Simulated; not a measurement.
GdZn:
```
GdZn
1.0
    3.58349     0.00000     0.00000
    0.00000     3.58349     0.00000
    0.00000     0.00000     3.58349
Gd Zn
1 1
Direct
  0.00000   0.00000   0.00000
  0.50000   0.50000   0.50000
```
Starting moments (μB, in the order of the atoms Gd Zn): 7.7 0.0.

Relaxed with r²SCAN.

### Question
Map the electron localisation function on the plane through (0.000, 0.000, 0.000) spanned by u = [1, 0, 0] and v = [0, 1, 1] in lattice vectors, from r²SCAN in a plane-wave PAW code.

### Answer
x is the fraction of u, y of v (the angle between them is 90°; rows are the nearest grid lines); atoms in the plane: Gd at (0.00, 0.00), Zn at (0.50, 0.50).
```
|.-%@@*:.....:*@@%-.|
|-*@@@*:.....:*@@@*-|
|%@@@%=...:...=%@@@%|
|@@@%*:..:-:..:*%@@@|
|@%#*-..:-=-:..-*#%@|
|*+=:...-===-...:=+*|
|....:---------:....|
|:::----:::::----:::|
|====-:::...:::-====|
|+++=-::.   .::-=+++|
|**+-::.     .::-+**|
|**+-::.     .::-+**|
|**+-::.     .::-+**|
|**+-::.     .::-+**|
|+++=-::.   .::-=+++|
|====-:::...:::-====|
|:::----:::::----:::|
|....:---------:....|
|*+=:...-===-...:=+*|
|@%#*-..:-=-:..-*#%@|
|@@@%*:..:-:..:*%@@@|
|%@@@%=...:...=%@@@%|
|-*@@@*:.....:*@@@*-|
|.-%@@*:.....:*@@%-.|
```
Scale: ten equal steps from 0.000 (start of ' ') to 0.845 (end of '@'), in the order ' .:-=+*#%@'; x runs from 0.000 to 1.00, y from 0.000 (bottom) to 1.00 (top).

The density is the valence pseudo-density with augmentation charge, so density and ELF within about 1 Å of a nucleus are not all-electron values.

Space group Pm-3m (CsCl type). The workflow started from an entry of the Crystallography Open Database (COD). Its standing as an ambient phase is unchecked. Symmetry was held in the r²SCAN relaxation; its stability against distortions is not shown here. Magnetic state: ferromagnetic, chosen from 3 collinear starts compared on coarse meshes (ties went to the first, and starts can fall back to one state), not a proven ground state. Caveat: open 4f shells can settle in a state that is not the lowest. Other orbital occupations within this spin state were not tried. No Hubbard U is applied. Scalar-relativistic: spin–orbit coupling is off unless named, which matters more the heavier the elements.

Potentials: the later of the program's two PAW sets.
